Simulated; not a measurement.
The slice is one period of a {100} plane through atoms; its size isn't given.

All values below come from PBEsol (plane waves to 420 eV, PAW, scalar-relativistic). Near the nuclei the fields are pseudised (PAW); where an atom keeps semicore shells as valence, they peak there.

```
|@@%#=-.   .........   .-=#%@|
|@%#*=:.   .........   .:=*#%|
|##*=-.     .......     .-=*#|
|+==-:.      ....       .:-==|
|--:..                   ..:-|
|...                       ..|
|.             .             |
|            .....           |
|          ..:---:..         |
|...      .:-==+==-:.       .|
|....     .-=*###*=-.     ...|
|.....   .:=*#%@%#*=:.   ....|
|.....   .-=#%@@@%#=-.   ....|
|.....  ..-+#@@@@@#+-..  ....|
|.....   .-=#%@@@%#=-.   ....|
|.....   .:=*#%@%#*=:.   ....|
|....     .-=*###*=-.     ...|
|...      .:-==+==-:.       .|
|          ..:---:..         |
|            .....           |
|.             .             |
|...                       ..|
|--:..                   ..:-|
|+==-:.      ....       .:-==|
|##*=-.     .......     .-=*#|
|@%#*=:.   .........   .:=*#%|
|@@%#=-.   .........   .-=#%@|
|@@@#+-..  .........  ..-+#@@|
```
Scale: ten equal steps from -1.54 (start of ' ') to 1.32 (end of '@'), in the order ' .:-=+*#%@'. Values: log₁₀ of the valence density in e/Å³. The map has 28 points along u (one character each, u = 0 at the left) and 28 along v (v = 0 in the bottom row). The scale is logarithmic, as a density can span decades between atoms and voids.

```
|xxx98300136899999863100389xx|
|xxx97100136889998863100179xx|
|9998300013578888875310003899|
|8873000012456676654210000378|
|3210000012233333332210000012|
|0000000001111101111100000000|
|0000000000000000000000000000|
|0111110000000000000000011111|
|3333221000001232100000122333|
|7665421000037888730000124566|
|8887531000389999983000135788|
|998863100179xxxxx97100136889|
|999863100389xxxxx98300136899|
|999873000389xxxxx98300037899|
|999863100389xxxxx98300136899|
|998863100179xxxxx97100136889|
|8887531000389999983000135788|
|7665421000037888730000124566|
|3333221000001232100000122333|
|0111110000000000000000011111|
|0000000000000000000000000000|
|0000000001111101111100000000|
|3210000012233333332210000012|
|8873000012456676654210000378|
|9998300013578888875310003899|
|xxx97100136889998863100179xx|
|xxx98300136899999863100389xx|
|xxx98300037899999873000389xx|
```
Scale: ten equal steps from 0.02 (start of '0') to 0.62 (end of '9'), in the order '0123456789'. Values: electron localisation function (ELF). The map has 28 points along u (one character each, u = 0 at the left) and 28 along v (v = 0 in the bottom row). Points within 0.5 Å of a nucleus are blanked (x), as the pseudised field means little there.

Task: Which relaxed crystal do these maps come from?
A. hypothetical HfSi₂ (fluorite)
B. Na₂Se (anti-fluorite)
C. CaF₂ (fluorite)

Result: B, Na₂Se (anti-fluorite). Atoms on the slice: Na at (0.00, 0.00); Na at (0.50, 0.50)

All were relaxed with their symmetry unable to fall. HfSi2 is run without spin polarisation. HfSi2 was placed on the fluorite prototype; in this space group it isn't among the measured cells at hand, so it is a hypothetical phase, unless it forms under other conditions. Spin-orbit coupling is left out.
